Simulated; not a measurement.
BaTaO3 (cubic perovskite, Pm-3m) at seven volumes, r²SCAN in a plane-wave PAW code, scaled uniformly. One row is withheld.

```csv
V (Å³/atom),P (GPa)
12.461,22.78
12.872,?
13.283,6.38
13.693,0.01
14.104,-5.40
14.515,-9.99
14.926,-13.87
```

Task: Fit the shown pressures and predict the withheld one.

Result: Third-order Birch–Murnaghan: P = (3/2)B₀(x^(7/2) − x^(5/2))[1 + (3/4)(B′ − 4)(x − 1)] with x = (V₀/V)^(2/3). Least squares on the six rows gives V₀ = 13.694 Å³/atom, B₀ = 195.3 GPa, B′ = 4.49. At V = 12.872, x = 1.0421 and P = 13.90 GPa. The run itself gave 13.91 GPa.

The start of the workflow was typed in or built on a structure type; the Crystallography Open Database copy checked does not list it. Its standing as an ambient phase is unchecked. The r²SCAN relaxation began from a polar tetragonal cell of the PbTiO3 type and ended in the cubic perovskite; the stability of the cubic cell against other distortions is not shown here. The run is not spin-polarised. The volume moved by -17 % from the start of the relaxation. Spin–orbit coupling is left out wherever it is not named.

Potentials: the earlier of the program's two PAW sets.
